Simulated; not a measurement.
Unnamed-code input:

Unnamed-code input:
```yaml
crystal:
  lattice:
    - [0.0, 3.2735, 3.2735]
    - [3.2735, 0.0, 3.2735]
    - [3.2735, 3.2735, 0.0]
  atoms:
    - { symbol: Na, position: [0.25, 0.25, 0.25] }
    - { symbol: Na, position: [0.75, 0.75, 0.75] }
    - { symbol: S, position: [0.0, 0.0, 0.0] }
kpoints:
  mp_grid: { grid: [6, 6, 6] }
basis: { xc_grid: 2 }
hamiltonian:
  xc: pbe
  pseudopotentials: { kind: paw }
scf:
  occupations: { method: gaussian, width: 0.05 }
relax:
  f_tol: 0.02
  max_steps: 150
  cell: {}
output: { eigenvalues: true }
```

Output (shortened):

```
Relaxation: its limit of steps is 150 (relax.max_steps)
Pseudopotentials: kind: paw
Pseudopotential: Na, paw, valence charge 9
Pseudopotential: S, paw, valence charge 6
Functional definition: PBE
Crystal: 3 atoms, lattice volume = 70.156 Å³
Basis set: ecut = 420 eV, 1363 PW (Γ), exchange–correlation on 64×64×64 points (8 copies of the dense FFT grid, shifted against one another)
Bands: 16, of which v1, the nominal top of the filled ones, is band 12 counted from 1 (11 counted from 0)
Symmetry: 48 space group operations
Space group: Fm-3m (ITA 225), of the structure as read, at distance tolerance 4.1e-5 Å
k-points: 16 of 216
Initial wavefunctions: pseudopotential atomic-orbital guess
Eigensolver: davidson
Functional: x = pbe(κ = 0.804, μ = 0.2195149727645171), c = pbe(β = 0.06672455060314922)
SCF iter   1: F=—  HF=-3878.143214 eV  |F-HF|=—  |Δ(HF+E_count)|=         —  Δρ=3.34e-4  dr2=9.80e-5  ethr=1.77e-3  ⟨swp⟩=5.3  Hψ=1222  notcnv=0
all-band conjugate gradients solve this SCF's bands
preconditioner: auto → none
SCF iter   2: F=—  HF=-3878.142454 eV  |F-HF|=—  |Δ(HF+E_count)|=   7.60e-4  Δρ=6.22e-4  dr2=6.23e-4  ethr=4.08e-7  ⟨swp⟩=3.0  Hψ=616  notcnv=0
SCF iter   3: F=—  HF=-3878.142327 eV  |F-HF|=—  |Δ(HF+E_count)|=   1.27e-4  Δρ=3.27e-4  dr2=1.76e-4  ethr=4.08e-7  ⟨swp⟩=2.0  Hψ=320  notcnv=0
SCF iter   4: F=—  HF=-3878.142295 eV  |F-HF|=—  |Δ(HF+E_count)|=   3.19e-5  Δρ=4.27e-5  dr2=1.47e-6  ethr=4.08e-7  ⟨swp⟩=2.0  Hψ=320  notcnv=0
SCF iter   5: F=—  HF=-3878.142300 eV  |F-HF|=—  |Δ(HF+E_count)|=   4.48e-6  Δρ=9.06e-5  dr2=1.20e-5  ethr=6.13e-9  ⟨swp⟩=3.9  Hψ=499  notcnv=0
SCF iter   6: F=—  HF=-3878.142296 eV  |F-HF|=—  |Δ(HF+E_count)|=   3.43e-6  Δρ=2.68e-5  dr2=1.01e-6  ethr=6.13e-9  ⟨swp⟩=2.1  Hψ=321  notcnv=0
SCF iter   7: F=—  HF=-3878.142296 eV  |F-HF|=—  |Δ(HF+E_count)|=   2.80e-7  Δρ=9.17e-6  dr2=1.21e-7  ethr=4.20e-9  ⟨swp⟩=2.0  Hψ=293  notcnv=0
SCF iter   8: F=-3878.142296 eV  HF=-3878.142296 eV  |F-HF|=3.08e-9  |Δ(HF+E_count)|=   3.46e-8  Δρ=1.66e-6  dr2=4.05e-9  ethr=4.17e-10  ⟨swp⟩=4.0  Hψ=768  notcnv=0
SCF 1 converged in 8 iterations: F = -3878.142296 eV  dr2 = 4.05e-9
relax step   1: F+E_penalty+E_count = -3878.14229587 eV  Δ(F+E_penalty+E_count) = +0.000e0 eV  max|allowed force component| = 6.168e-18 eV/Å  Δτ_max = 0.0000 Å  P = +0.277 GPa  Ω = 70.156 Å³  (8 SCF iters, dr2 threshold 1.00e-7 eV, accepted)
density extrapolation: transplant  |δρ|_rms = 2.626e-2 e/Å³  SAD shift = 6.208e-3 e/Å³
Crystal: 3 atoms, lattice volume = 70.632 Å³
Basis set: ecut = 420 eV, 1411 PW (Γ), exchange–correlation on 64×64×64 points (8 copies of the dense FFT grid, shifted against one another)
Initial density: handed on by an earlier stage of this run
Initial wavefunctions: those handed on with the density
iter 1 solved again at ethr=9.31e-8 eV; its pass at ethr=3.10e-3 eV (dr2=2.24e-5 eV) is discarded
SCF iter   1: F=—  HF=-3878.142897 eV  |F-HF|=—  |Δ(HF+E_count)|=         —  Δρ=1.38e-4  dr2=1.76e-5  ethr=9.31e-8  ⟨swp⟩=2.0  Hψ=1458  notcnv=0
preconditioner: auto → none
SCF iter   2: F=—  HF=-3878.142815 eV  |F-HF|=—  |Δ(HF+E_count)|=   8.19e-5  Δρ=5.83e-5  dr2=2.80e-6  ethr=7.33e-8  ⟨swp⟩=2.1  Hψ=412  notcnv=0
SCF iter   3: F=—  HF=-3878.142817 eV  |F-HF|=—  |Δ(HF+E_count)|=   2.64e-6  Δρ=1.93e-5  dr2=4.90e-7  ethr=1.17e-8  ⟨swp⟩=2.0  Hψ=295  notcnv=0
SCF iter   4: F=-3878.142818 eV  HF=-3878.142818 eV  |F-HF|=4.63e-8  |Δ(HF+E_count)|=   4.21e-7  Δρ=8.90e-6  dr2=7.38e-8  ethr=7.98e-10  ⟨swp⟩=5.0  Hψ=1045  notcnv=0
SCF 2 converged in 4 iterations: F = -3878.142818 eV  dr2 = 7.38e-8
relax step   2: F+E_penalty+E_count = -3878.14281770 eV  Δ(F+E_penalty+E_count) = -5.218e-4 eV  max|allowed force component| = 4.356e-17 eV/Å  Δτ_max = 0.0000 Å  P = +0.082 GPa  Ω = 70.632 Å³  energy of the carried Pulay correction = -9.197e-6 eV  (4 SCF iters, dr2 threshold 1.92e-7 eV, accepted)
density extrapolation: transplant  |δρ|_rms = 2.618e-2 e/Å³  SAD shift = 2.625e-3 e/Å³
Crystal: 3 atoms, lattice volume = 70.834 Å³
iter 1 solved again at ethr=1.67e-8 eV; its pass at ethr=3.10e-3 eV (dr2=4.01e-6 eV) is discarded
SCF iter   1: F=—  HF=-3878.142951 eV  |F-HF|=—  |Δ(HF+E_count)|=         —  Δρ=5.89e-5  dr2=3.09e-6  ethr=1.67e-8  ⟨swp⟩=2.0  Hψ=1460  notcnv=0
preconditioner: auto → none
SCF iter   2: F=—  HF=-3878.142866 eV  |F-HF|=—  |Δ(HF+E_count)|=   8.50e-5  Δρ=2.54e-5  dr2=5.74e-7  ethr=1.29e-8  ⟨swp⟩=2.0  Hψ=416  notcnv=0
SCF iter   3: F=—  HF=-3878.142867 eV  |F-HF|=—  |Δ(HF+E_count)|=   6.13e-7  Δρ=7.00e-6  dr2=7.18e-8  ethr=2.39e-9  ⟨swp⟩=2.1  Hψ=300  notcnv=0
SCF iter   4: F=—  HF=-3878.142867 eV  |F-HF|=—  |Δ(HF+E_count)|=   7.82e-8  Δρ=4.23e-6  dr2=1.90e-8  ethr=7.03e-11  ⟨swp⟩=5.8  Hψ=1072  notcnv=0
SCF iter   5: F=-3878.142867 eV  HF=-3878.142867 eV  |F-HF|=4.80e-10  |Δ(HF+E_count)|=   4.49e-9  Δρ=6.70e-7  dr2=2.38e-10  ethr=7.03e-11  ⟨swp⟩=4.0  Hψ=768  notcnv=0
SCF 3 converged in 5 iterations: F = -3878.142867 eV  dr2 = 2.38e-10
relax step   3: F+E_penalty+E_count = -3878.14286680 eV  Δ(F+E_penalty+E_count) = -4.910e-5 eV  max|allowed force component| = 1.966e-17 eV/Å  Δτ_max = 0.0000 Å  P = +0.002 GPa  Ω = 70.834 Å³  energy of the carried Pulay correction = -1.310e-5 eV  (5 SCF iters, dr2 threshold 1.69e-8 eV, accepted)
Crystal: 3 atoms, lattice volume = 70.834 Å³
Initial wavefunctions: pseudopotential atomic-orbital guess (no wavefunctions were taken with the density)
iter 1 solved again at ethr=3.14e-6 eV; its pass at ethr=3.10e-3 eV (dr2=7.53e-4 eV) is discarded
SCF iter   1: F=—  HF=-3878.141364 eV  |F-HF|=—  |Δ(HF+E_count)|=         —  Δρ=1.99e-4  dr2=1.35e-6  ethr=3.14e-6  ⟨swp⟩=2.3  Hψ=1782  notcnv=0
preconditioner: auto → none
SCF iter   2: F=—  HF=-3878.142494 eV  |F-HF|=—  |Δ(HF+E_count)|=   1.13e-3  Δρ=1.01e-4  dr2=6.56e-7  ethr=5.60e-9  ⟨swp⟩=2.1  Hψ=424  notcnv=0
SCF iter   3: F=—  HF=-3878.142697 eV  |F-HF|=—  |Δ(HF+E_count)|=   2.03e-4  Δρ=6.84e-5  dr2=1.22e-7  ethr=2.73e-9  ⟨swp⟩=2.0  Hψ=320  notcnv=0
SCF iter   4: F=—  HF=-3878.142874 eV  |F-HF|=—  |Δ(HF+E_count)|=   1.78e-4  Δρ=8.83e-6  dr2=3.66e-9  ethr=5.08e-10  ⟨swp⟩=3.0  Hψ=441  notcnv=0
SCF iter   5: F=—  HF=-3878.142877 eV  |F-HF|=—  |Δ(HF+E_count)|=   2.89e-6  Δρ=8.43e-7  dr2=3.04e-10  ethr=1.53e-11  ⟨swp⟩=2.0  Hψ=418  notcnv=0
SCF iter   6: F=—  HF=-3878.142877 eV  |F-HF|=—  |Δ(HF+E_count)|=   3.03e-9  Δρ=2.02e-7  dr2=7.40e-11  ethr=1.27e-12  ⟨swp⟩=2.0  Hψ=423  notcnv=0
SCF iter   7: F=-3878.142877 eV  HF=-3878.142877 eV  |F-HF|=9.09e-13  |Δ(HF+E_count)|=  1.20e-10  Δρ=4.67e-8  dr2=4.26e-12  ethr=1.00e-12  ⟨swp⟩=5.9  Hψ=984  notcnv=0
SCF 4 converged in 7 iterations: F = -3878.142877 eV  dr2 = 4.26e-12
relax step   4: F+E_penalty+E_count = -3878.14287720 eV  Δ(F+E_penalty+E_count) = -1.039e-5 eV  max|allowed force component| = 1.735e-17 eV/Å  Δτ_max = 0.0000 Å  P = +0.001 GPa  Ω = 70.834 Å³  stress off target by 1.23e-3 GPa  SCF on the basis re-selected at this cell (its energy is not comparable with the rows above)  (7 SCF iters)
basis re-selected at this cell: Δ(F+E_penalty+E_count) = -1.039e-5 eV, ΔP =  0.000 GPa vs the last step
the relaxation is at rest under the 48 symmetry operations that the run kept from its start: a minimum is not shown …
SCF converged after 7 iterations
Free energy (F): -3878.142877 eV
Harris-Foulkes:  -3878.142877 eV  (|F-HF|=9.09e-13)
Internal energy: -3878.142877 eV  (E = F + TS)
E sigma→0 (E₀):  -3878.142877 eV
Fermi energy:    3.183591 eV
--- Per-component energies (eV) ---
  E_band       = -444.980599
  E_kinetic    = 349.373546
  E_local      = -2830.156272  (includes V_loc(G=0)·N_el)
  E_nonlocal   = 258.658511
  E_hartree    = 1025.405454
  E_xc         = -176.368734
  E_vxc        = -189.291320  (∫ρ·V_xc dr)
  E_paw        = -1126.526687  (= ΣΔE_a)
  E_vpaw       = -84.375955  (= ΣTr[D̂ρ^β])
  E_aug_tail   = -0.000048  (compensation charges beyond the density's cutoff)
  E_ewald      = -1378.528647
  E_smearing   =  0.000000  (= −TS)
  E_closure    =  0.000000  (closes the sum)
  Σ components = -3878.142877   (vs F -3878.142877, Δ=0.00e0)
  [band-id]    e_kinetic+e_local+e_nonlocal+2·e_hartree+e_vxc+e_vpaw+e_augmentation_tail = -444.980631   (vs E_band -444.980599, Δ=-3.21e-5)
--- Forces (eV/Å), atoms counted from 1 ---
  atom   1  Na     0.00000000     0.00000000     0.00000000
  atom   2  Na     0.00000000     0.00000000     0.00000000
  atom   3  S      0.00000000     0.00000000     0.00000000
  max |Σ_I F_I| component: 1.16e-17 eV/Å
--- Stress (GPa, compression-positive) ---
        0.001234       0.000000       0.000000
        0.000000       0.001234       0.000000
        0.000000       0.000000       0.001234
  P = ⅓ Tr σ = 0.0012 GPa (0.012 kbar)
  The stress holds the Pulay correction. Without it, at fixed plane waves, as pw.x and ABINIT print it: P = -0.0020 GPa
  The stress includes an estimate of the error left by incomplete SCF convergence (largest component 0.0000 GPa).
--- Band table (eV; the first three rows and the last of 16) ---
  k-point 0: bands = ["-48.3692", "-48.3581", "-20.3129", "-20.3129", "-20.3129", "-20.2614", "-20.2614", "-20.2614", "-8.1621", "1.9595", "1.9595", "1.9595", "4.4065", "9.6396", "9.6396", "9.6396"]
  k-point 1: bands = ["-48.3685", "-48.3589", "-20.3106", "-20.3096", "-20.3096", "-20.2666", "-20.2651", "-20.2651", "-8.1055", "1.3840", "1.9251", "1.9251", "5.1621", "9.2681", "9.7408", "9.7408"]
  k-point 2: bands = ["-48.3664", "-48.3609", "-20.3040", "-20.3007", "-20.3007", "-20.2789", "-20.2749", "-20.2749", "-7.9884", "0.6338", "1.8593", "1.8593", "6.2528", "8.6553", "9.3136", "9.3136"]
  k-point 15: bands = ["-48.3645", "-48.3627", "-20.3345", "-20.3263", "-20.3063", "-20.2718", "-20.2530", "-20.2499", "-7.8534", "0.7232", "1.2138", "1.4151", "6.4429", "8.5207", "9.7037", "9.7270"]
  band table: 16 of 16 bands, residual norms ≤ 1.0e-3 eV
--- Relaxed structure (3 steps of the walk, 3 accepted, 1 SCFs on fresh bases) ---
  F+E_penalty+E_count = -3878.14287720 eV   max|allowed force component| = 1.735e-17 eV/Å   (the final SCF, on the basis selected at the relaxed cell)
to start a new deck from the relaxed geometry:
  cell:  # Å, volume = 70.8340 Å³
    - [0.0, 3.2840056441025443, 3.2840056441025443]
    - [3.2840056441025443, 0.0, 3.2840056441025443]
    - [3.2840056441025443, 3.2840056441025443, 0.0]
  atoms:
    - { symbol: Na, position: [0.25, 0.25, 0.25] }
    - { symbol: Na, position: [0.75, 0.75, 0.75] }
    - { symbol: S, position: [0.0, 0.0, 0.0] }
```

Cost: about 6 core-seconds (a rough figure) on shared cores.

The PBE relaxation kept the symmetry of its start.

Potentials: the later of the program's two PAW sets.

The unnamed code is a plane-wave DFT program.
